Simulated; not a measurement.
Given:

CaO:
```cif
data_Ca2O2
_chemical_formula_sum 'Ca2 O2'
_space_group_name_H-M_alt 'P 1'
_space_group_IT_number 1
_cell_length_a 4.24191
_cell_length_b 4.24191
_cell_length_c 3.40002
_cell_angle_alpha 90.000
_cell_angle_beta 90.000
_cell_angle_gamma 90.000
loop_
_space_group_symop_operation_xyz
  'x, y, z'
loop_
_atom_site_label
_atom_site_type_symbol
_atom_site_fract_x
_atom_site_fract_y
_atom_site_fract_z
_atom_site_occupancy
Ca1 Ca 0.50000 0.00000 0.25041 1
Ca2 Ca 0.00000 0.50000 0.74959 1
O1 O 0.00000 0.00000 0.00000 1
O2 O 0.50000 0.50000 0.00000 1
```

This is the PBE-relaxed structure.

Q: All from plane-wave PAW PBE, unless another level is named. Estimate the formation energy from the elements (no fitted shifts).

A: -2.57 eV/atom.

Q: Give the electron effective mass.

A: 0.40, 0.43, 0.43 mₑ (principal values).

Q: What about the hole effective mass?

A: 0.81, 2.6, 2.8 mₑ (principal values).

Q: And the conduction-band minimum?

A: at Γ.

Q: Next, the valence-band maximum?

A: on the M–Γ line, 58 % of the way from M.

Space group P4/nmm. The start of the workflow was typed in or built on a structure type; neither database checked (COD, Materials Project) lists it. It is not the phase usual at ambient conditions (space group No. 225). The PBE relaxation kept the symmetry of its start; whether a distortion lowers the energy is not shown. The references are the lowest solids computed at this level, not always the standard phases (solids in place of the gases).

Potentials: the earlier of the program's two PAW sets.

Edges and masses are those of Kohn–Sham bands, whose gap is no quasiparticle gap.
